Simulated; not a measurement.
Ti4H3NS8:
```yaml
crystal:
  lattice:
    - [6.73716, 0.00000, 0.00000]
    - [-3.36858, 5.83455, 0.00000]
    - [0.00000, 0.00000, 8.37092]
  atoms:
    - { symbol: S, position: [0.33434, 0.16717, 0.01737] }
    - { symbol: S, position: [0.33333, 0.66667, 0.01598] }
    - { symbol: S, position: [0.83283, 0.16717, 0.01737] }
    - { symbol: S, position: [0.83283, 0.66566, 0.01737] }
    - { symbol: Ti, position: [0.00000, 0.00000, 0.18729] }
    - { symbol: Ti, position: [0.00138, 0.50069, 0.18947] }
    - { symbol: Ti, position: [0.49931, 0.99862, 0.18947] }
    - { symbol: Ti, position: [0.49931, 0.50069, 0.18947] }
    - { symbol: S, position: [0.16631, 0.33261, 0.35844] }
    - { symbol: S, position: [0.16631, 0.83369, 0.35844] }
    - { symbol: S, position: [0.66667, 0.33333, 0.35998] }
    - { symbol: S, position: [0.66739, 0.83369, 0.35844] }
    - { symbol: N, position: [0.00000, 0.00000, 0.66806] }
    - { symbol: H, position: [0.16178, 0.08089, 0.71490] }
    - { symbol: H, position: [0.91911, 0.08089, 0.71490] }
    - { symbol: H, position: [0.91911, 0.83822, 0.71490] }
```

Relaxed with PBE+D3(BJ). Special points in fractions of this cell's reciprocal vectors: Γ (0.000, 0.000, 0.000); M (0.500, 0.000, 0.000); K (0.333, 0.333, 0.000); A (0.000, 0.000, 0.500); L (0.500, 0.000, 0.500); H (0.333, 0.333, 0.500).

### Question
List the band energies nearest the Fermi level at these points for DFT-PBE+D3(BJ) with PAW potentials.

### Answer
In eV from the Fermi level; about four levels below and three above (degenerate sets whole), none deeper than 8.9 eV; points with the same levels are listed once.

```tsv
k	below	above
Γ	-1.35 -1.35 -0.44 0.00 0.00	0.01 0.07 0.07
M	-1.20 -1.18 -1.17 -0.57	0.35 0.39 1.06
K	-1.34 -1.18 -1.16 -0.66	0.78 0.78 0.79
A	-1.38 -1.36 -1.36 -0.89	0.01 0.01 0.01
L	-1.20 -1.20 -1.18 -1.15 -0.80	0.35 0.37 1.05
H	-1.19 -1.17 -1.15 -0.80	0.79 0.80 0.82
```

Space group P3m1. The cell is a constructed one: 1T-TiS2 intercalated with NH3, one molecule for four TiS2 units; neither database checked (COD, Materials Project) lists it. Whether it is the stable phase at ambient conditions was not checked. The PBE+D3(BJ) relaxation kept the symmetry of its start; its stability against distortions is not shown here. No spin polarisation was allowed.

Potentials: the later of the program's two PAW sets.
